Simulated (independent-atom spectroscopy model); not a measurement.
**Microprobe k-ratios of Rb₂ZrF₆**

Material: Rb₂ZrF₆, density 3.944 g/cm³ (from a cell in the Crystallography Open Database). Simulated microprobe data: single-scattering Monte Carlo (8000 tracks, Dirac elastic cross sections, Joy-Luo stopping), k-ratios against notional pure-element standards, absorption on the way out, no fluorescence or Coster-Kronig feeding. H to Be give no line. Absorption of lines under 1 keV comes from tables that are poor there, so their k-ratios are uncertain by tens of per cent; lines near an edge of the matrix are ill-defined too.

Input settings:

```yaml
task: "epma"
elements: ["Rb", "Zr", "F"]
counts: [2, 1, 6]
density: 3.944   # g/cm^3
beam_energy: 15.0   # keV
take_off_angle: 40   # deg
```

Beam 15 keV at normal incidence, take-off angle 40°.

| line | mass share (%) | k-ratio | k / mass fraction | escaping fraction | mean depth (nm) |
| --- | --- | --- | --- | --- | --- |
| Rb Lα | 45.4 | 0.398 | 0.88 | 0.74 | 450 |
| Zr Lα | 24.2 | 0.172 | 0.71 | 0.63 | 440 |
| F Kα | 30.3 | 0.136 | 0.45 | 0.29 | 490 |

Run: 0.73 s of CPU time on 1 thread of Intel(R) Xeon(R) Processor @ 2.60GHz (shared host), peak memory 0.87 GiB. The time includes the standards where they had not yet been cached.
